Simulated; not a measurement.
RaF2 (fluorite structure)

Computed with an electronic-structure code (plane waves, PAW, 600 eV cutoff): PBE, scalar-relativistic, no spin polarisation, 7×7×7 k-mesh, Gaussian smearing of 0.05 eV; PAW files: the program's generated set soft_2.

```yaml
crystal:
  lattice:
    - [0.00000, 6.44219, 6.44219]
    - [3.22110, 0.00000, 3.22110]
    - [3.22110, 3.22110, 0.00000]
  atoms:
    - { symbol: Ra, position: [0.00000, 0.00000, 0.00000] }
    - { symbol: F, position: [0.12500, 0.25000, 0.25000] }
    - { symbol: F, position: [0.37500, 0.75000, 0.75000] }
    - { symbol: Ra, position: [0.50000, 0.00000, 0.00000] }
    - { symbol: F, position: [0.62500, 0.25000, 0.25000] }
    - { symbol: F, position: [0.87500, 0.75000, 0.75000] }
```

The compound is reported in the structure type of the start.

The cell above (space group Fm-3m at a tolerance of 0.05 Å) comes from a relaxation within its symmetry on a finer mesh. All atoms were then moved at random (spread 0.10 Å) and the cell was relaxed without symmetry at fixed volume.

Problem. What does it relax into?

Solution. It returns: the energy ends within 0.1 meV/atom of the undisturbed cell and space group Fm-3m is found again (tolerance 0.05 Å). The test covers only distortions that fit this cell.

```
step (a selection, trial steps included)  E − E(end) (meV/atom)
                                       1                   25.9
                                       2                    4.2
                                       3                    0.0
                                       4                    0.0
```

 Spin–orbit coupling, which matters for such heavy elements, is left out.

Wall time of the runs with 6 atoms in the input, where recorded: PBE single point, 52 s; PBE fixed-volume relaxation, 14 min. They ran on 2 threads (processor not recorded). Each time covers all that its run computed. The program was a development build.
